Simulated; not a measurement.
A run. Input:

Input:
```yaml
crystal:
  lattice:
    - [4.4431501543, 0.0, 0.0]
    - [-2.2215750771, 3.8478809064, 0.0]
    - [0.0, 0.0, 7.3652826205]
  atoms:
    - { symbol: Ca, position: [0.0, 0.0, 0.25] }
    - { symbol: Ca, position: [0.0, 0.0, 0.75] }
    - { symbol: Ga, position: [0.3333333333, 0.6666666667, 0.0436774073] }
    - { symbol: Ga, position: [0.6666666667, 0.3333333333, 0.9563225927] }
    - { symbol: Ga, position: [0.6666666667, 0.3333333333, 0.5436774073] }
    - { symbol: Ga, position: [0.3333333333, 0.6666666667, 0.4563225927] }
kpoints:
  mp_grid: { grid: [11, 11, 6] }
  band_path:
    path:
      - [[0.0, 0.0, 0.0], [0.5, 0.0, 0.0], [0.3333333333, 0.3333333333, 0.0], [0.0, 0.0, 0.0], [0.0, 0.0, 0.5], [0.5, 0.0, 0.5], [0.3333333333, 0.3333333333, 0.5], [0.0, 0.0, 0.5]]  # Γ-M-K-Γ-A-L-H-A
      - [[0.5, 0.0, 0.5], [0.5, 0.0, 0.0]]  # L-M
      - [[0.3333333333, 0.3333333333, 0.5], [0.3333333333, 0.3333333333, 0.0]]  # H-K
    npoints: 12
hamiltonian:
  xc: r2scan
  pseudopotentials: { kind: paw }
scf:
  n_extra_bands: 12
  convergence: { dr2_threshold: 0.0000000001 }
  occupations: { method: gaussian, width: 0.1 }
checkpoint: { write: metal.run }
output:
  forces: true
  stress: true
  eigenvalues: true
  cutoff_correction: 700 eV
  dos:
    e_range: [-15.0, 12.0]
    de: 0.05
    nscf_kmesh: { grid: [16, 16, 9] }
    projected: { site_lists: { cell: [Ca, Ga] } }
```

Output (shortened):

```
Pseudopotential: Ca, paw, valence charge 10
Pseudopotential: Ga, paw, valence charge 13
Functional definition: r2SCAN
Crystal: 6 atoms, lattice volume = 125.922 Å³
Basis set: ecut = 500 eV, 3189 PW (Γ), exchange–correlation on 144×144×216 points (64 copies of the dense FFT grid, shifted against one another)
Bands: 48, of which v1, the nominal top of the filled ones, is band 36 counted from 1 (35 counted from 0)
Symmetry: 24 space group operations
Space group: P63/mmc (ITA 194), of the structure as read, at distance tolerance 5.0e-5 Å
k-points: 64 of 726
SCF iter   1: F=—  HF=-18807.921089 eV  |F-HF|=—  |Δ(HF+E_count)|=         —  Δρ=8.77e-3  dr2=9.64e-2  dr2_τ=1.33e-2  ethr=1.77e-3  ⟨swp⟩=8.0  Hψ=13576  notcnv=0  defer=43
preconditioner: auto → Kerker (q_TF=auto, 2.486 Å⁻¹)
SCF iter   2: F=—  HF=-18808.039218 eV  |F-HF|=—  |Δ(HF+E_count)|=   1.18e-1  Δρ=3.56e-3  dr2=3.17e-2  dr2_τ=2.54e-4  ethr=1.34e-4  ⟨swp⟩=2.0  Hψ=6175  notcnv=0  defer=344
preconditioner: auto → Resta (q_TF=auto, 2.486 Å⁻¹)
SCF iter   3: F=—  HF=-18808.031661 eV  |F-HF|=—  |Δ(HF+E_count)|=   7.56e-3  Δρ=2.09e-3  dr2=8.64e-3  dr2_τ=1.60e-4  ethr=4.40e-5  ⟨swp⟩=3.0  Hψ=5307  notcnv=0  defer=344
SCF iter   4: F=—  HF=-18808.030116 eV  |F-HF|=—  |Δ(HF+E_count)|=   1.54e-3  Δρ=4.02e-4  dr2=1.74e-4  dr2_τ=2.41e-5  ethr=1.20e-5  ⟨swp⟩=2.0  Hψ=4434  notcnv=0  defer=344
SCF iter   5: F=—  HF=-18808.030213 eV  |F-HF|=—  |Δ(HF+E_count)|=   9.67e-5  Δρ=1.02e-4  dr2=1.44e-5  dr2_τ=4.51e-7  ethr=2.42e-7  ⟨swp⟩=2.0  Hψ=4900  notcnv=0  defer=344
SCF iter   6: F=—  HF=-18808.030208 eV  |F-HF|=—  |Δ(HF+E_count)|=   4.56e-6  Δρ=1.42e-5  dr2=5.39e-7  dr2_τ=1.28e-8  ethr=2.00e-8  ⟨swp⟩=2.0  Hψ=4944  notcnv=0  defer=344
SCF iter   7: F=—  HF=-18808.030223 eV  |F-HF|=—  |Δ(HF+E_count)|=   1.43e-5  Δρ=4.49e-6  dr2=2.12e-8  dr2_τ=4.05e-10  ethr=7.49e-10  ⟨swp⟩=2.0  Hψ=4798  notcnv=0  defer=344
SCF iter   8: F=—  HF=-18808.030223 eV  |F-HF|=—  |Δ(HF+E_count)|=   1.41e-8  Δρ=5.72e-7  dr2=5.28e-10  dr2_τ=1.34e-11  ethr=2.95e-11  ⟨swp⟩=2.0  Hψ=4907  notcnv=0  defer=344
SCF iter   9: F=-18808.030223 eV  HF=-18808.030223 eV  |F-HF|=2.18e-11  |Δ(HF+E_count)|=  1.60e-10  Δρ=2.10e-7  dr2=6.57e-11  dr2_τ=1.80e-12  ethr=1.00e-12  ⟨swp⟩=9.7  Hψ=14099  notcnv=0
SCF 1 converged in 9 iterations: F = -18808.030223 eV  dr2 = 6.57e-11
NSCF: frozen V_eff on 111 k-points
NSCF: frozen V_eff on 150 k-points
SCF converged after 9 iterations
Free energy (F): -18808.030223 eV
Harris-Foulkes:  -18808.030223 eV  (|F-HF|=2.18e-11)
Internal energy: -18808.028302 eV  (E = F + TS)
E sigma→0 (E₀):  -18808.029262 eV
Entropy (-TS):   -0.001921 eV (-0.320 meV/atom)
Estimated correction to a cutoff of 700 eV: -0.006490 eV
Fermi energy:    9.558475 eV
--- Per-component energies (eV) ---
  E_band       = -445.683544
  E_kinetic    = 1020.316813
  E_local      = -9028.806248  (includes V_loc(G=0)·N_el)
  E_nonlocal   = 1823.235458
  E_hartree    = 4068.058490
  E_xc         = -525.905525
  E_vxc        = -630.462033  (∫ρ·V_xc dr)
  E_paw        = -9731.615098  (= ΣΔE_a)
  E_vpaw       = -1802.549914  (= ΣTr[D̂ρ^β])
  E_aug_tail   = -0.000168  (compensation charges beyond the density's cutoff)
  E_vtau       = 36.465297  (kinetic-family band-sum trace: ∫τ·v_τ [+ j·A + Jᵃ·Aᵃ] dr)
  E_ewald      = -6430.258413
  E_core_change = -3.053610  (= ΣΔE_core)
  E_smearing   = -0.001921  (= −TS)
  E_closure    =  0.000000  (closes the sum)
  Σ components = -18808.030223   (vs F -18808.030223, Δ=0.00e0)
  [band-id]    e_kinetic+e_local+e_nonlocal+2·e_hartree+e_vxc+e_vpaw+e_augmentation_tail+e_vtau = -445.683816   (vs E_band -445.683544, Δ=-2.72e-4)
--- Forces (eV/Å), atoms counted from 1 ---
  atom   1  Ca     0.00000000     0.00000000     0.00000000
  atom   2  Ca     0.00000000     0.00000000     0.00000000
  atom   3  Ga     0.00000000     0.00000000     0.00019989
  atom   4  Ga     0.00000000     0.00000000    -0.00019989
  atom   5  Ga     0.00000000     0.00000000     0.00019989
  atom   6  Ga     0.00000000     0.00000000    -0.00019989
  max |Σ_I F_I| component: 4.63e-17 eV/Å
--- Stress (GPa, compression-positive) ---
       -0.000743       0.000000       0.000000
        0.000000      -0.000743       0.000000
        0.000000       0.000000      -0.006311
  P = ⅓ Tr σ = -0.0026 GPa (-0.026 kbar)
--- Band table (eV; the first three rows and the last of 64) ---
  k-point 0: bands = ["-33.3786", "-33.3674", "-13.6783", "-13.5453", "-13.5453", "-13.5258", "-13.5258", "-13.5133", "-5.9675", "-5.9675", "-5.9613", "-5.9613", "-5.9530", "-5.9493", "-5.9493", "-5.9127", "-5.9127", "-5.8544", "-5.8347", "-5.7337", …
  k-point 1: bands = ["-33.3779", "-33.3682", "-13.6675", "-13.5440", "-13.5440", "-13.5271", "-13.5271", "-13.5246", "-5.9673", "-5.9673", "-5.9626", "-5.9626", "-5.9489", "-5.9460", "-5.9460", "-5.9149", "-5.9149", "-5.8730", "-5.8155", "-5.7337", …
  k-point 2: bands = ["-33.3758", "-33.3702", "-13.6377", "-13.5552", "-13.5404", "-13.5404", "-13.5307", "-13.5307", "-5.9669", "-5.9669", "-5.9646", "-5.9646", "-5.9386", "-5.9386", "-5.9372", "-5.9210", "-5.9210", "-5.8972", "-5.7893", "-5.7442", …
  k-point 63: bands = ["-33.3708", "-33.3708", "-13.5870", "-13.5870", "-13.5706", "-13.5706", "-13.5605", "-13.5605", "-6.0554", "-6.0554", "-5.9770", "-5.9770", "-5.9569", "-5.9569", "-5.8869", "-5.8869", "-5.8389", "-5.8389", "-5.8075", "-5.8075", …
```

Cost: very roughly 70 core-seconds on shared cores.

Space group P6_3/mmc. The workflow started from a Materials Project entry (that database holds measured and hypothetical structures alike); the Crystallography Open Database copy checked does not list it. Its standing as an ambient phase is unchecked. The cell was relaxed with r²SCAN under the symmetry of its start; its stability against distortions is not shown here. Spin–orbit coupling is left out wherever it is not named.

Potentials: the later of the program's two PAW sets.

The program is a plane-wave DFT code.
